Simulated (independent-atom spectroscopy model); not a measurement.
ErAlNi: ion backscattering

Material: ErAlNi, density 8.032 g/cm³ (from a DFT-relaxed cell). Calculated for a thin film: kinematic factor at the mean atomic weight, Rutherford cross section in the laboratory frame with L'Ecuyer screening, area = atoms × cross section. Energy loss, isotope splitting and nuclear resonances are left out, resolution is ideal, and atoms about as light as the ion give no peak.

Conditions: 2 MeV ⁴He ions, scattering angle 165°.

```csv
energy (keV),assignment,relative intensity,kinematic factor,cross section (b/sr)
1111,Al,3.5,0.5556,0.217
1529,Ni,17.0,0.7645,1.04
1820,Er,100.0,0.9102,6.11
```
